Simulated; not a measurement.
Input:

Input:
```yaml
crystal:
  lattice:
    - [4.2474966587, 0.0, 0.0]
    - [-2.1237483294, 3.678440009, 0.0]
    - [0.0, 0.0, 6.9403010932]
  atoms:
    - { symbol: Cd, position: [0.6666666667, 0.3333333333, 0.0002924244] }
    - { symbol: Cd, position: [0.3333333333, 0.6666666667, 0.5002924244] }
    - { symbol: Se, position: [0.6666666667, 0.3333333333, 0.6249075756] }
    - { symbol: Se, position: [0.3333333333, 0.6666666667, 0.1249075756] }
kpoints:
  mp_grid: { grid: [8, 8, 4] }
  band_path:
    path:
      - [[0.0, 0.0, 0.0], [0.5, 0.0, 0.0], [0.3333333333, 0.3333333333, 0.0], [0.0, 0.0, 0.0], [0.0, 0.0, 0.5], [0.5, 0.0, 0.5], [0.3333333333, 0.3333333333, 0.5], [0.0, 0.0, 0.5]]  # Γ-M-K-Γ-A-L-H-A
      - [[0.5, 0.0, 0.5], [0.5, 0.0, 0.0]]  # L-M
      - [[0.3333333333, 0.3333333333, 0.5], [0.3333333333, 0.3333333333, 0.0]]  # H-K
      - [VBM, CBM]
    npoints: 12
basis: { xc_grid: 2 }
hamiltonian:
  xc: lda
  pseudopotentials: { kind: paw }
scf:
  n_extra_bands: 8
  convergence: { dr2_threshold: 0.0000000001 }
  occupations: { method: fixed }
checkpoint: { write: static.run }
output:
  forces: true
  stress: true
  eigenvalues: true
  cutoff_correction: 700 eV
  dos:
    e_range: [-15.0, 12.0]
    de: 0.05
    nscf_kmesh: { grid: [11, 11, 6] }
    projected: { site_lists: { cell: [Cd, Se] } }
```

Output (shortened):

```
Pseudopotential: Cd, paw, valence charge 20
Pseudopotential: Se, paw, valence charge 16
Functional definition: SPW92
Crystal: 4 atoms, lattice volume = 108.436 Å³
Basis set: ecut = 420 eV, 2093 PW (Γ), exchange–correlation on 60×60×96 points (8 copies of the dense FFT grid, shifted against one another)
Bands: 44, of which v1, the nominal top of the filled ones, is band 36 counted from 1 (35 counted from 0)
Symmetry: 12 space group operations
Space group: P63mc (ITA 186), of the structure as read, at distance tolerance 4.8e-5 Å
k-points: 30 of 256 (time reversal used)
SCF iter   1: F=—  HF=-27004.481092 eV  |F-HF|=—  |Δ(HF+E_count)|=         —  Δρ=7.14e-3  dr2=4.11e-2  ethr=1.77e-3  ⟨swp⟩=5.0  Hψ=4037  notcnv=0  defer=178
preconditioner: auto → Resta (q_TF=auto, 2.548 Å⁻¹)
SCF iter   2: F=—  HF=-27004.469907 eV  |F-HF|=—  |Δ(HF+E_count)|=   1.12e-2  Δρ=2.89e-3  dr2=7.01e-3  ethr=5.70e-5  ⟨swp⟩=2.0  Hψ=2100  notcnv=0  defer=180
SCF iter   3: F=—  HF=-27004.468466 eV  |F-HF|=—  |Δ(HF+E_count)|=   1.44e-3  Δρ=1.04e-3  dr2=9.85e-4  ethr=9.74e-6  ⟨swp⟩=2.0  Hψ=1371  notcnv=0  defer=180
SCF iter   4: F=—  HF=-27004.468388 eV  |F-HF|=—  |Δ(HF+E_count)|=   7.84e-5  Δρ=1.69e-4  dr2=3.33e-5  ethr=1.37e-6  ⟨swp⟩=2.0  Hψ=1428  notcnv=0  defer=180
SCF iter   5: F=—  HF=-27004.468391 eV  |F-HF|=—  |Δ(HF+E_count)|=   3.51e-6  Δρ=3.52e-5  dr2=1.90e-6  ethr=4.62e-8  ⟨swp⟩=3.0  Hψ=1905  notcnv=0  defer=90
SCF iter   6: F=—  HF=-27004.468388 eV  |F-HF|=—  |Δ(HF+E_count)|=   3.84e-6  Δρ=1.73e-5  dr2=4.01e-7  ethr=2.64e-9  ⟨swp⟩=2.0  Hψ=2166  notcnv=0  defer=90
SCF iter   7: F=—  HF=-27004.468387 eV  |F-HF|=—  |Δ(HF+E_count)|=   2.40e-7  Δρ=4.65e-6  dr2=2.55e-8  ethr=5.57e-10  ⟨swp⟩=2.0  Hψ=2070  notcnv=0  defer=90
SCF iter   8: F=—  HF=-27004.468387 eV  |F-HF|=—  |Δ(HF+E_count)|=   1.85e-8  Δρ=8.94e-7  dr2=1.22e-9  ethr=3.54e-11  ⟨swp⟩=2.3  Hψ=1593  notcnv=0  defer=90
SCF iter  10: F=-27004.468387 eV  HF=-27004.468387 eV  |F-HF|=3.64e-12  |Δ(HF+E_count)|=  3.64e-11  Δρ=9.79e-8  dr2=7.81e-12  ethr=1.00e-12  ⟨swp⟩=10.1  Hψ=6112  notcnv=0
SCF 1 converged in 10 iterations: F = -27004.468387 eV  dr2 = 7.81e-12
NSCF: frozen V_eff on 28 k-points
NSCF: frozen V_eff on 28 k-points
NSCF: frozen V_eff on 9 k-points
NSCF: frozen V_eff on 3 k-points
NSCF: frozen V_eff on 3 k-points
NSCF: frozen V_eff on 3 k-points
NSCF: frozen V_eff on 3 k-points
NSCF: frozen V_eff on 3 k-points
NSCF: frozen V_eff on 3 k-points
NSCF: frozen V_eff on 124 k-points
NSCF: frozen V_eff on 64 k-points
SCF converged after 10 iterations
Free energy (F): -27004.468387 eV
Harris-Foulkes:  -27004.468387 eV  (|F-HF|=3.64e-12)
Internal energy: -27004.468387 eV  (E = F + TS)
E sigma→0 (E₀):  -27004.468387 eV
Estimated correction to a cutoff of 700 eV: -0.006006 eV
Fermi energy:    7.707090 eV
--- Per-component energies (eV) ---
  E_band       = -1774.075183
  E_kinetic    = 1250.404714
  E_local      = -12628.498740  (includes V_loc(G=0)·N_el)
  E_nonlocal   = -1096.838194
  E_hartree    = 5998.376667
  E_xc         = -558.784279
  E_vxc        = -640.532198  (∫ρ·V_xc dr)
  E_paw        = -11548.618942  (= ΣΔE_a)
  E_vpaw       = -655.363264  (= ΣTr[D̂ρ^β])
  E_aug_tail   = -0.001059  (compensation charges beyond the density's cutoff)
  E_ewald      = -8426.476417
  E_core_change = 5.967862  (= ΣΔE_core)
  E_smearing   =  0.000000  (= −TS)
  E_closure    = 0.000000  (closes the sum)
  Σ components = -27004.468387   (vs F -27004.468387, Δ=0.00e0)
  [band-id]    e_kinetic+e_local+e_nonlocal+2·e_hartree+e_vxc+e_vpaw+e_augmentation_tail = -1774.075407   (vs E_band -1774.075183, Δ=-2.24e-4)
--- Forces (eV/Å), atoms counted from 1 ---
  atom   1  Cd     0.00000000     0.00000000    -0.00045933
  atom   2  Cd     0.00000000     0.00000000    -0.00045933
  atom   3  Se     0.00000000     0.00000000     0.00045919
  atom   4  Se     0.00000000     0.00000000     0.00045919
  max |Σ_I F_I| component: 2.81e-7 eV/Å
--- Stress (GPa, compression-positive) ---
        0.006890       0.000000       0.000000
        0.000000       0.006890       0.000000
        0.000000       0.000000       0.007530
  P = ⅓ Tr σ = 0.0071 GPa (0.071 kbar)
--- Band table (eV; the first three rows and the last of 30) ---
  k-point 0: bands = ["-93.7985", "-93.7985", "-54.9470", "-54.9470", "-54.9469", "-54.9469", "-54.9467", "-54.9464", "-39.2591", "-39.2589", "-39.2582", "-39.2582", "-39.2581", "-39.2581", "-39.2543", "-39.2543", "-39.2542", "-39.2542", "-5.1916", "-4.7720", …
  k-point 1: bands = ["-93.7985", "-93.7985", "-54.9470", "-54.9470", "-54.9469", "-54.9469", "-54.9467", "-54.9464", "-39.2590", "-39.2590", "-39.2582", "-39.2582", "-39.2582", "-39.2582", "-39.2543", "-39.2543", "-39.2542", "-39.2542", "-5.1301", "-4.8328", …
  k-point 2: bands = ["-93.7985", "-93.7985", "-54.9469", "-54.9469", "-54.9469", "-54.9469", "-54.9466", "-54.9466", "-39.2590", "-39.2590", "-39.2582", "-39.2582", "-39.2582", "-39.2582", "-39.2542", "-39.2542", "-39.2542", "-39.2542", "-4.9812", "-4.9812", …
  k-point 29: bands = ["-93.7985", "-93.7985", "-54.9472", "-54.9472", "-54.9471", "-54.9471", "-54.9465", "-54.9465", "-39.2590", "-39.2590", "-39.2583", "-39.2583", "-39.2582", "-39.2582", "-39.2542", "-39.2542", "-39.2542", "-39.2542", "-4.6763", …
```

Cost: around 50 core-seconds (rough) on shared cores.

Space group P6_3mc (wurtzite). The LDA relaxation kept the symmetry of its start; phonons on a q-mesh show no instability. Spin–orbit coupling is left out wherever it is not named.

Potentials: the later of the program's two PAW sets.

The program is a plane-wave DFT code.
